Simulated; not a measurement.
LiCa$_{2}$CuN$_{2}$ (space group P4_2/mnm)

```
LiCa2CuN2
1.0
    5.17069     0.00000     0.00000
    0.00000     5.17069     0.00000
    0.00000     0.00000     6.44417
Li Ca Cu N
2 4 2 4
Direct
  0.50000   0.50000   0.50000
  0.00000   0.00000   0.00000
  0.00000   0.50000   0.25000
  0.00000   0.50000   0.75000
  0.50000   0.00000   0.25000
  0.50000   0.00000   0.75000
  0.50000   0.50000   0.00000
  0.00000   0.00000   0.50000
  0.24807   0.75193   0.50000
  0.75193   0.24807   0.50000
  0.74807   0.74807   0.00000
  0.25193   0.25193   0.00000
```

The atoms are displaced by Q × the pattern below (from a DFPT mode at Γ, largest move 1; Q in Å), at fixed cell. It is one choice among 2 degenerate patterns.

```tsv
atom	x	y	z
Li1	0.748	0.663	0.000
Li2	0.748	-0.663	0.000
Ca3	0.048	0.109	0.000
Ca4	0.048	0.109	0.000
Ca5	0.048	-0.109	0.000
Ca6	0.048	-0.109	0.000
Cu7	0.022	-0.070	0.000
Cu8	0.022	0.070	0.000
N9	-0.374	-0.415	0.000
N10	-0.374	-0.415	0.000
N11	-0.374	0.415	0.000
N12	-0.374	0.415	0.000
```

All values below come from LDA (plane waves to 420 eV, PAW, scalar-relativistic). k mesh 5×5×4 (Γ-centred), Fermi-Dirac smearing 0.05 eV. E stands for the smeared free energy. LiCa2CuN2 is run without spin polarisation. LiCa2CuN2 was relaxed with its symmetry unable to fall. This structure of LiCa2CuN2 comes from the Materials Project and wasn't matched to a measured cell, so whether it has been observed is unchecked. The zero of ΔE is the undisplaced structure.

```csv
Q (Å),ΔE (meV/cell)
-0.280,720
-0.187,319
-0.093,80
0.000,0
0.093,80
0.187,319
0.280,720
```

Q: Which DFPT wavenumber at Γ belongs to this mode?
(A) 272 cm⁻¹
(B) 779 cm⁻¹
(C) 133 cm⁻¹
(D) 380 cm⁻¹

A: D, 380 cm⁻¹. The curvature of the scan gives 380 cm⁻¹

(For displaced atoms, the force is minus the slope of the energy, and its curvature is a force constant, which sets phonon frequencies.)
